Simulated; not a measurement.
Level of theory: DFT, PBE, scalar-relativistic, no spin polarisation; plane waves to 600 eV with PAW datasets, 8×8×8 k-mesh, Gaussian smearing of 0.05 eV. The datasets are the program's generated set soft_2.

A crystal of composition XSi3, relaxed at this level of theory, gives this pattern between 10° and 80°.

Cu Kα1 powder pattern (kinematic, no thermal factors).
```tsv
2θ (°)	relative intensity
19.19	100
27.27	89
33.56	93
38.94	46
43.76	53
48.19	40
56.25	32
60.00	27
63.61	18
67.11	38
70.53	11
73.87	12
77.16	22
```

Task: Which lattice and cell does the pattern come from?

Result: Cubic, space group Pm-3m (No. 221), a = 4.622 Å, b = 4.622 Å, c = 4.622 Å, α = 90.00°, β = 90.00°, γ = 90.00°. The line positions fix the lattice at most, not the space group, and lines under 1 % of the strongest aren't listed; this is the group of the computed cell.

The calculation on XSi3, where X is one element, gave:

```yaml
Band_gap: zero (metallic)
Density_of_states_at_the_Fermi_level: about 0.2 states/(eV·atom)
Bader_charges: X 1.01; Si -0.34 e
Formation_energy_from_the_elements_0_K_uncorrected: 0.59 eV/atom (unstable against the elements)
Bulk_modulus_Birch–Murnaghan: 47 GPa
Pressure_derivative_B0′: 4.4
```

Sites: X on 1a, Si on 3c.

Task: Which element is X?
A. Ac
B. Th
C. Ra
D. Fr

Result: C. X is Ra, so the compound is RaSi3.

The start was a prototype's sites filled with these elements, not a measured cell.

Scalar-relativistic only: spin–orbit splittings of the heavy atoms' levels are missing. A displaced or strained copy of the relaxed cell lay 1.7 meV/atom lower, so the structure isn't a true minimum at this level, unless the mesh, which matters in a metal, makes it so.

Timing: 9 of the runs behind this (PBE single point; inputs of 4 atoms) took 5.6 to 34 s of wall time each (median 6.7 s), on 2 threads (processor not recorded). The program was a development build.
